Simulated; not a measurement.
**Question.** Monolayer TiGe2N4 (MA2Z4 (octahedral core, outer Z over the far inner Z)-type, P-3m1 in the vacuum cell, 7 atoms) is relaxed with r²SCAN+D4 (plane waves, PAW). What in-plane lattice and thickness result?

**Answer.** a = 3.041 Å; 7.04 Å between the outermost nuclei.

Band gap: 1.12 eV (indirect). Conduction-band minimum: at M. Ionisation potential (Kohn–Sham): 6.38 eV. Electron effective mass, in the valley at M: 0.35 along x, 2.1 along y (mₑ; y runs along the line from Γ to this M, x across it). Electron effective mass with spin–orbit coupling, in the valley at M: 0.35 along x, 2.1 along y (mₑ). Hole effective mass with spin–orbit coupling, in the valley at Γ: 0.36 mₑ. Gap with spin–orbit coupling: 1.11 eV. HSE06 gap on the r²SCAN+D4 cell: 1.86 eV. HSE06 ionisation potential: 6.88 eV.

The layer was typed in or built on a layer type; whether it exists free-standing was not checked. The r²SCAN+D4 relaxation kept the symmetry of its start; whether a distortion lowers the energy is not shown. No spin polarisation was allowed. Scalar-relativistic: spin–orbit coupling is off unless named, which matters more the heavier the elements.

Potentials: the later of the program's two PAW sets.
